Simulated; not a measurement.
PbO-type AcP: a workflow

Method: PBEsol, scalar-relativistic; no spin polarisation; PAW, 600 eV, Γ-centred 6×6×8 mesh, 0.05 eV Gaussian smearing; PAW files: the program's generated set soft_2.

The start was a prototype's sites filled with these elements, not a measured cell.

Starting cell:

```xyz
4
Lattice="5.2094 0.0000 0.0000 0.0000 5.2094 0.0000 0.0000 0.0000 6.5643" Properties=species:S:1:pos:R:3 pbc="T T T"
Ac    2.6047    0.0000    1.5544
Ac    0.0000    2.6047    5.0099
P     0.0000    0.0000    0.0000
P     2.6047    2.6047    0.0000
```

The runs in order:

| run | level | k-mesh | kind | V (Å³/atom) | P (GPa) | E − E(final) (meV/atom) | gap on the mesh (eV) |
| --- | --- | --- | --- | --- | --- | --- | --- |
| 1 | PBEsol | 4×4×4 | fixed cell | 44.54 | -4.5 | – | metal |
| 2 | PBEsol | 4×4×4 | shape and atoms relaxed, volume fixed | 44.54 | -2.4 | – | metal |
| 3 | PBEsol | 4×4×4 | shape and atoms relaxed, volume fixed | 43.82 | -2.7 | – | metal |
| 4 | PBEsol | 4×4×4 | shape and atoms relaxed, volume fixed | 41.63 | -3.3 | – | metal |
| 5 | PBEsol | 4×4×4 | shape and atoms relaxed, volume fixed | 39.55 | -4.0 | – | metal |
| 6 | PBEsol | 4×4×4 | shape and atoms relaxed, volume fixed | 37.57 | -4.8 | – | 0.05 |
| 7 | PBEsol | 6×6×8 | shape and atoms relaxed, volume fixed | 37.57 | -4.7 | 33.8 | 0.06 |
| 8 | PBEsol | 6×6×8 | shape and atoms relaxed, volume fixed | 36.47 | -5.1 | 0.0 | 0.13 |

At this volume the pressure is -5.1 GPa, so the search was stopped short, and this level's equilibrium lies at a smaller volume.

The final structure (symmetry read at 0.01 Å). The structure is tetragonal, space group P4/nmm (No. 129). Conventional cell: a = 5.631 Å, b = 5.631 Å, c = 4.600 Å, α = 90.00°, β = 90.00°, γ = 90.00°. Around Ac (site symmetry 4mm) lie 4 P at 3.03 Å. P (site symmetry -4m2) is surrounded by 4 Ac at 3.03 Å. (Neighbours are counted to 15 % beyond the shortest distance.)

```tsv
atom	site	symmetry	x	y	z
Ac	2c	4mm	0.5000	0.0000	0.2417
P	2a	-4m2	0.0000	0.0000	0.0000
```

At the final geometry the gap, band path included, is 0.09 eV (close to the smearing width). The runs in the table took roughly 23 core-minutes.

**Reading the result.**

Formal charges Ac³⁺, P³⁻ balance and leave closed shells on every ion, so a band insulator is expected, and the gap is 0.09 eV (close to the smearing width).

Spin–orbit coupling, which matters for such heavy elements, is left out.
